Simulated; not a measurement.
GaAs:
Space group Pa-3 (No. 205); a = 6.927 Å, b = 6.927 Å, c = 6.927 Å, α = 90.00°, β = 90.00°, γ = 90.00°

```json
[
 {"atom": "Ga", "site": "8c", "symmetry": ".3.", "x": "0.3421", "y": "0.3421", "z": "0.3421"},
 {"atom": "As", "site": "8c", "symmetry": ".3.", "x": "0.1400", "y": "0.1400", "z": "0.1400"}
]
```

Relaxed with PBEsol.

Which orbitals make up the states near the Fermi level in PBEsol (plane waves, PAW)?

Within 0.5 eV of the Fermi level: As 4p 53 %, Ga 4p 24 %, Ga 4s 13 %, As 4s 7 %. Projections are on Löwdin-orthogonalised atomic valence shells; empty p or d shells of many metals are not among them.

Tabulate the density of states.

States/eV per cell of 16 atoms, in 0.25 eV bins, energy from the Fermi level.

```
E (eV)  total  As 4p  Ga 4p  Ga 4s
------  -----  -----  -----  -----
-7.85    0.00   0.00   0.00   0.00
-7.60    0.00   0.00   0.00   0.00
-7.35    5.15   2.28   0.36   2.38
-7.10    7.27   3.14   0.51   3.31
-6.85   11.41   4.87   0.80   5.05
-6.60    7.38   3.12   0.56   3.03
-6.35    3.77   1.64   0.42   1.28
-6.10    5.51   2.44   0.77   1.81
-5.85    5.36   2.32   0.60   1.79
-5.60    4.27   1.82   0.42   1.45
-5.35    3.75   1.60   0.39   1.19
-5.10    2.91   1.27   0.38   0.83
-4.85    3.67   1.77   0.86   0.67
-4.60    5.14   2.73   1.70   0.45
-4.35    4.67   2.54   1.54   0.38
-4.10    5.04   2.75   1.55   0.45
-3.85    6.57   3.70   2.05   0.49
-3.60    8.23   4.71   2.52   0.61
-3.35    7.96   4.63   2.40   0.58
-3.10    8.15   4.91   2.45   0.47
-2.85    9.41   5.86   2.71   0.49
-2.60    9.40   6.09   2.63   0.41
-2.35   12.32   8.19   3.38   0.44
-2.10   14.11   9.70   3.73   0.38
-1.85   10.03   6.84   2.73   0.25
-1.60    7.76   5.11   2.17   0.26
-1.35    7.97   5.27   2.20   0.24
-1.10    6.79   4.61   1.84   0.13
-0.85    3.79   2.66   0.95   0.06
-0.60    2.28   1.66   0.53   0.03
-0.35    1.38   1.05   0.28   0.01
-0.10    0.53   0.42   0.09   0.00
0.15     0.24   0.05   0.06   0.08
0.40     1.74   0.45   0.53   0.48
0.65     8.15   2.11   2.79   2.04
0.90     8.19   2.27   2.64   1.95
1.15     6.34   1.90   2.03   1.41
1.40     3.78   1.21   1.17   0.80
1.65     2.59   0.79   0.86   0.53
1.90     8.28   2.05   3.17   1.64
2.15     8.16   2.26   2.94   1.60
2.40     9.18   2.97   2.75   2.00
2.65     7.45   2.41   2.43   1.41
2.90     8.65   2.36   3.45   1.21
3.15     8.37   2.33   3.46   1.02
3.40     8.80   2.44   3.86   0.88
3.65     9.49   2.58   4.29   0.82
3.90    10.10   2.75   4.60   0.88
4.15     9.89   2.59   4.76   0.69
4.40     9.17   2.34   4.49   0.55
4.65     8.58   1.93   4.36   0.40
```

The workflow started from a Materials Project entry (that database holds measured and hypothetical structures alike); the Crystallography Open Database copy checked does not list it. It is not the phase usual at ambient conditions (space group No. 216). The PBEsol relaxation kept the symmetry of its start; whether a distortion lowers the energy is not shown. Spin–orbit coupling is left out wherever it is not named.

Potentials: the earlier of the program's two PAW sets. The files were generated under PBE; for other functionals the program regenerates the frozen cores, and for LDA and PBEsol the local potential too.
